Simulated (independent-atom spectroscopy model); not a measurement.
# LaB₂Pd₂C: X-ray fluorescence

Material: LaB₂Pd₂C, density 7.842 g/cm³ (from a DFT-relaxed cell). Calculated with the Sherman equation for a thick sample under monochromatic light: primary fluorescence only, ideal detector. Only a fixed set of main lines is modelled (Kα, Kβ; from Sc Lℓ, Lη, Lα, Lβ1-4,6,15, Lγ1-3; from Gd Mα and Mβ, which are rough), and Siegbahn partners within 80 eV are merged at their weighted mean. Lines under 1 keV or 0.3 % are left out.

Conditions: 30 keV photons, incidence 60°, take-off 40° from the surface.

| energy (keV) | assignment | relative intensity | depth (μm) |
| --- | --- | --- | --- |
| 2.838 | Pd Lα1,2 | 0.37 | 1.2 |
| 21.020 | Pd Kα2 | 52.3 | 23 |
| 21.177 | Pd Kα1 | 100.0 | 24 |
| 23.809 | Pd Kβ1,3 | 31.3 | 27 |
| 24.299 | Pd Kβ2 | 5.4 | 28 |

The depth is the 1/e sampling depth of each line in this geometry.

No peak is listed for La, B, C: its lines are not excited, lie outside the range or fall under the cut.
